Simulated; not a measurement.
hypothetical Ir (diamond)

```
Ir
1.0
    0.00000     2.75308     2.75308
    2.75308     0.00000     2.75308
    2.75308     2.75308     0.00000
Ir
2
Direct
  0.75000   0.75000   0.75000
  0.50000   0.50000   0.50000
```

This relaxed cell (volume V₀) is scaled evenly in all directions, its shape held. Symmetry pins the atoms to their sites.

All values below come from PBEsol (plane waves to 420 eV, PAW, scalar-relativistic). k mesh 15×15×15 (Γ-centred), Fermi-Dirac smearing 0.05 eV. Stress and pressure are positive under compression. Ir is run without spin polarisation. Ir was placed on the diamond prototype; in this space group it isn't among the measured cells at hand, so it is a hypothetical phase, unless it forms under other conditions; the measured ambient cells at hand have space group No. 225. Ir was relaxed with its symmetry unable to fall. Spin-orbit coupling is left out, though Ir is heavy.

At one point of the scan the stress tensor (GPa) is:

```
    9.3      0.0      0.0
    0.0      9.3      0.0
    0.0      0.0      9.3
```

Task: Which point is it?
A. V/V₀ = 0.880
B. V/V₀ = 0.840
C. V/V₀ = 0.920
D. V/V₀ = 0.960

Result: D, V/V₀ = 0.960

(Under strain, the slope of the energy per volume gives the stress and its curvature an elastic modulus.)
